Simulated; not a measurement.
SnS₂ in space group P6_3mc (No. 186; Sn on 2b, S on 2b, S on 2a), DFT-LDA with PAW potentials, all energies at zero smearing, with the estimated change up to a 700 eV cutoff added, with one set of potentials and settings (totals compare only within such a set). Cell of 6 atoms (2 Sn, 4 S): -15239.607 eV.

```
element                reference phase  E (eV/atom)
-------  -----------------------------  -----------
Sn       I4_1/amd, 2 atoms in the cell   -5879.5359
S           Fddd, 32 atoms in the cell    -869.4931
```

Formation energy per atom, worked out: (-15239.607 − 2×(-5879.5359) − 4×(-869.4931))/6 = -0.427 eV/atom (-41 kJ per mol of atoms), at 0 K, without zero-point energy or fitted corrections.

The workflow started from a Materials Project entry (that database holds measured and hypothetical structures alike); the Crystallography Open Database copy checked does not list it. It is not the phase usual at ambient conditions (space group No. 164). Symmetry was held in the LDA relaxation; whether a distortion lowers the energy is not shown. A crystal of weakly bound layers computed without a dispersion correction: the cell and the soft elastic constants depend strongly on that. The references are the lowest solids computed at this level, not always the standard phases. Scalar-relativistic: spin–orbit coupling is off unless named, which matters more the heavier the elements.

Potentials: the later of the program's two PAW sets.
